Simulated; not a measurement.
**Varying the input for SrMg**

The reference input for the program (plane-wave DFT with PAW):

```yaml
crystal:
  lattice:
    - [4.0516743361, 0.0, 0.0]
    - [-2.0258371681, 3.508852903, 0.0]
    - [0.0, 0.0, 5.58938]
  atoms:
    - { symbol: Sr, position: [0.0, 0.0, 0.0] }
    - { symbol: Mg, position: [0.66666667, 0.33333333, 0.5] }
basis:
  ecutwfc: 420
kpoints:
  mp_grid: { grid: [6, 6, 4] }
hamiltonian:
  xc: pbe
scf:
  occupations: { method: gaussian, width: 0.1 }
output:
  forces: true
  stress: true
  eigenvalues: true
```

Command:

```bash
dft run input.yaml --threads 1 --pin off --max-ram 1331MiB --backend cpu --events-out ev --progress --plain --runs-dir out
```

The run converges in 6 SCF iterations on 21 irreducible k-points: pressure -0.06 GPa, no gap.

The inputs are trials, many of them unsound on purpose. Their numbers show the effect of the settings and aren't properties of the material. Each trial's input is given as a difference from the reference's; energies are extrapolated to zero smearing where there is one, and pressure is positive in compression.

Trial 1:

```diff
 basis:
-  ecutwfc: 420
+  ecutwfc: 330
 hamiltonian:
-  xc: pbe
+  xc: r2scan
 output:
-  forces: true
-  stress: true
+  forces: false
+  stress: false
```

The run converges in 8 SCF iterations on 21 irreducible k-points: no gap. It warns that the cutoff lies under the recommended one, 500 eV for these potentials.

Trial 2:

```diff
 basis:
-  ecutwfc: 420
+  ecutwfc: "10 Ha"
 kpoints:
-  mp_grid: { grid: [6, 6, 4] }
+  mp_grid: { grid: [3, 3, 1] }
 scf:
-  occupations: { method: gaussian, width: 0.1 }
+  occupations: { method: fermi_dirac, width: 0.023 }
```

The run converges in 6 SCF iterations on 3 irreducible k-points: energy 453 meV per atom above the reference, pressure -0.29 GPa, no gap. It warns that the cutoff lies under the recommended one, 420 eV for these potentials.

Trial 3:

```diff
 kpoints:
-  mp_grid: { grid: [6, 6, 4] }
+  mp_grid: { grid: [3, 3, 1], shift: [0.5, 0.5, 0.5] }
```

The run converges in 8 SCF iterations on 4 irreducible k-points: energy 73.4 meV per atom below the reference, pressure 0.79 GPa, largest force 0.026 eV/Å, no gap. It warns that the mesh lowers the symmetry.

Wall-clock times with 2 atoms in the input: PBE single point (3 runs), 1.2 to 4 s each; r2SCAN single point, 6.7 s. They ran on one thread (processor not recorded). Each time covers all that its run computed. The program was a development build.
